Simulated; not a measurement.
Q: SiMo₃ (A15 (Cr3Si type), Pm-3n) is relaxed with plane-wave PAW PBE. What lattice parameters of the conventional cell result?

A: a = 4.905 Å.

Q: Is it a metal or does it have a gap at this level?

A: No gap at this level.

The PBE relaxation kept the symmetry of its start. The run is not spin-polarised. Scalar-relativistic: spin–orbit coupling is off unless named, which matters more the heavier the elements.

Potentials: the later of the program's two PAW sets.
